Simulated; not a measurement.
CaSnF6:
Space group R-3, hexagonal axes (No. 148); a = 5.242 Å, b = 5.242 Å, c = 14.868 Å, α = 90.00°, β = 90.00°, γ = 120.00°

```json
[
 {"atom": "Ca", "site": "3a", "symmetry": "-3.", "x": "0.0000", "y": "0.0000", "z": "0.0000"},
 {"atom": "Sn", "site": "3b", "symmetry": "-3.", "x": "0.0000", "y": "0.0000", "z": "0.5000"},
 {"atom": "F", "site": "18f", "symmetry": "1", "x": "0.0215", "y": "0.3731", "z": "0.2441"}
]
```
(The calculation used a cell of 8 atoms; values per cell refer to that cell.)

Relaxed at zero pressure with LDA in a plane-wave PAW code.

Task: The volume is lowered by 9 % and shape and atoms relax at that volume. What pressure results, and how do the axes share the change?

Result: 1.8 GPa; a -5.1 %, b -5.1 %, c 1.0 %; the energy rises by 5 meV/atom.

Task: The gap sampled on the k-mesh is 5.73 eV before. And after?

Result: 5.65 eV.

Task: Give the new structure.

Result: 
Space group R-3, hexagonal axes (No. 148); a = b = 4.9749 Å, c = 15.0219 Å, α = β = 90.00°, γ = 120.00°

| atom | site | symmetry | x | y | z |
|---|---|---|---|---|---|
| Ca | 3a | -3. | 0.0000 | 0.0000 | 0.0000 |
| Sn | 3b | -3. | 0.0000 | 0.0000 | 0.5000 |
| F | 18f | 1 | 0.0221 | 0.3442 | 0.2440 |

The phase is kept; no other phase was compared at this pressure.

The first step of the workflow began from a Materials Project structure, measured or hypothetical; the Crystallography Open Database copy checked does not list it. Whether it is the stable phase at ambient conditions was not checked. The LDA relaxation kept the symmetry of its start; its stability against distortions is not shown here. Scalar-relativistic: spin–orbit coupling is off unless named, which matters more the heavier the elements.

Potentials: the later of the program's two PAW sets.
